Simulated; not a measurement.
YN:
```yaml
crystal:
  lattice:
    - [0.00000, 2.63933, 2.63933]
    - [2.63933, 0.00000, 2.63933]
    - [2.63933, 2.63933, 0.00000]
  atoms:
    - { symbol: N, position: [0.75000, 0.75000, 0.75000] }
    - { symbol: Y, position: [0.00000, 0.00000, 0.00000] }
```

Relaxed with PBE.

### Question
Give charges and volumes of the independent atoms from Bader basins, PBE in a plane-wave PAW code.

### Answer


```
atom  Bader charge (e)  Bader volume (Å³)
----  ----------------  -----------------
N1               -1.87               20.7
Y2               +1.87               16.1
```

Space group F-43m (zinc blende). A made-up cell: these elements were put on the sites of a structure type; the Crystallography Open Database copy checked does not list it. COD files the formula under space group No. 225, so this cell is another polymorph or a model. Whether it is the stable phase at ambient conditions was not checked. The cell was relaxed with PBE under the symmetry of its start; its stability against distortions is not shown here. No spin polarisation was allowed.

Potentials: the later of the program's two PAW sets.
